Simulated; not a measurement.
Ce (fcc (Cu type), Fm-3m) at seven volumes, PBE+D3(BJ) (plane waves, PAW), scaled uniformly. One row is withheld.

```json
[
 {"V (Å³/atom)": "22.035", "P (GPa)": "5.61"},
 {"V (Å³/atom)": "22.762", "P (GPa)": "3.39"},
 {"V (Å³/atom)": "23.488", "P (GPa)": "?"},
 {"V (Å³/atom)": "24.215", "P (GPa)": "0.00"},
 {"V (Å³/atom)": "24.941", "P (GPa)": "-1.29"},
 {"V (Å³/atom)": "25.667", "P (GPa)": "-2.38"},
 {"V (Å³/atom)": "26.394", "P (GPa)": "-3.32"}
]
```

Question: Fit the shown pressures and predict the withheld one.

Answer: P = (3/2)B₀(x^(7/2) − x^(5/2))[1 + (3/4)(B′ − 4)(x − 1)] with x = (V₀/V)^(2/3). Least squares on the six rows gives V₀ = 24.217 Å³/atom, B₀ = 47.3 GPa, B′ = 4.81. At V = 23.488, x = 1.0206 and P = 1.56 GPa. The run itself gave 1.54 GPa.

The PBE+D3(BJ) relaxation kept the symmetry of its start. The workflow began spin-polarised and lost its moments. This non-magnetic state with itinerant 4f electrons resembles the collapsed α phase of Ce. Its volume lies over 15 % below that of γ-Ce (also fcc, a = 5.16 Å), whose 4f electrons are localised and carry moments, so the fit doesn't describe γ-Ce. The 4f shell is in the valence. No Hubbard U is applied. The pairwise dispersion correction was not fitted to metals. Scalar-relativistic: spin–orbit coupling is off unless named, which matters more the heavier the elements.

Potentials: the later of the program's two PAW sets.
